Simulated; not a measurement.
Starting cell, SiO2 (space group Fd-3m):

```
CELL_PARAMETERS angstrom
      0.00000     3.71490     3.71490
      3.71490     0.00000     3.71490
      3.71490     3.71490     0.00000
ATOMIC_POSITIONS crystal
  Si 0.75000 0.75000 0.75000
  Si 0.50000 0.50000 0.50000
  O  0.62500 0.62500 0.12500
  O  0.62500 0.12500 0.62500
  O  0.62500 0.62500 0.62500
  O  0.12500 0.62500 0.62500
```

Two-dimensional scan of atom 3 (O, nearest neighbour Si at 1.609 Å; its periodic images, 5.3 Å or more away, move with it): u runs along (1.000, 0.000, 0.000), v along (0.000, 1.000, 0.000) (Cartesian). Cell and other atoms are fixed.

Level of theory: PBEsol (plane waves to 420 eV, PAW, scalar-relativistic). k mesh 6×6×6 (Γ-centred), Fermi-Dirac smearing 0.05 eV. The energy includes the smearing's −TS. Points where atoms come too close for the PAW data are left out (x in tables, blank in figures). SiO2 was relaxed with its symmetry unable to fall. This is a high-temperature form of SiO2.

Changes of ΔE (meV/cell) from the point u = 0.000 Å, v = 0.000 Å when one coordinate moves alone (two changes are said to add if the coupling is within 5 % of the smaller one, nearly so within 20 %):

| point | change |
|---|---|
| u = 0.000 Å, v = -0.400 Å | 1806.4 |
| u = 0.000 Å, v = -0.267 Å | 826.2 |
| u = 0.000 Å, v = -0.133 Å | 209.5 |
| u = -0.400 Å, v = 0.000 Å | 1806.4 |
| u = -0.267 Å, v = 0.000 Å | 826.2 |
| u = -0.133 Å, v = 0.000 Å | 209.5 |
| u = 0.133 Å, v = 0.000 Å | 209.5 |
| u = 0.267 Å, v = 0.000 Å | 826.2 |
| u = 0.400 Å, v = 0.000 Å | 1806.4 |
| u = 0.000 Å, v = 0.133 Å | 209.5 |
| u = 0.000 Å, v = 0.267 Å | 826.2 |
| u = 0.000 Å, v = 0.400 Å | 1806.4 |

Question: What is the change at u = 0.400 Å, v = -0.267 Å, where both move, and how far is it from the sum?

Answer: The sum of the single changes is 1806.4 + (826.2) = 2632.6; the calculation gives 666.8, so the coupling contributes -1965.8 (over 20 % of the smaller single change, not additive).

Question: What is the change at u = 0.133 Å, v = -0.133 Å, where both move, and how far is it from the sum?

Answer: The sum of the single changes is 209.5 + (209.5) = 419.0; the calculation gives 74.0, so the coupling contributes -345.0 (over 20 % of the smaller single change, not additive).

Question: Do the two effects add at u = -0.400 Å, v = -0.133 Å? Give the computed change.

Answer: The sum of the single changes is 1806.4 + (209.5) = 2015.9; the calculation gives 3392.8, so the coupling contributes 1376.9 (over 20 % of the smaller single change, not additive).

(A displaced cell: forces are minus the slopes of the energy, force constants its curvatures, and phonons follow from these.)
